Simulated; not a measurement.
Fe2OSTe:
```yaml
crystal:
  lattice:
    - [3.80724, 0.00000, 0.00000]
    - [0.00000, 3.80724, 0.00000]
    - [0.00000, 0.00000, 33.00000]
  atoms:
    - { symbol: O, position: [0.00000, 0.00000, 0.48954] }
    - { symbol: Fe, position: [0.50000, 0.00000, 0.49281] }
    - { symbol: Fe, position: [0.00000, 0.50000, 0.49281] }
    - { symbol: Te, position: [0.50000, 0.50000, 0.55046] }
    - { symbol: S, position: [0.50000, 0.50000, 0.44954] }
```
The run is spin-polarised; directions of the spins, atom by atom: 0 ↑ ↑ 0 0.
The layer is periodic in x and y and isolated along z.

Relaxed with PBE.

Question: All from the unnamed program at the PBE level (PAW), unless another level is named. Give the electronic character.

Answer: metallic.

Question: Next, the work function?

Answer: 4.36 eV through the upper (Te) side, 5.41 eV through the lower (S) side.

Space group P4mm (V2Se2O-type). The layer was typed in or built on a layer type; whether it exists free-standing was not checked. Symmetry was held in the PBE relaxation; its stability against distortions is not shown here. Spin order of the final state: ferromagnetic, chosen from 3 collinear starts compared on coarse meshes (ties went to the first, and starts can fall back to one state), not a proven ground state. No Hubbard U is applied. The compound may be a true metal, but semilocal functionals without U, or a wrong spin order, can also close a gap. Scalar-relativistic: spin–orbit coupling is off unless named, which matters more the heavier the elements.

Potentials: the later of the program's two PAW sets.
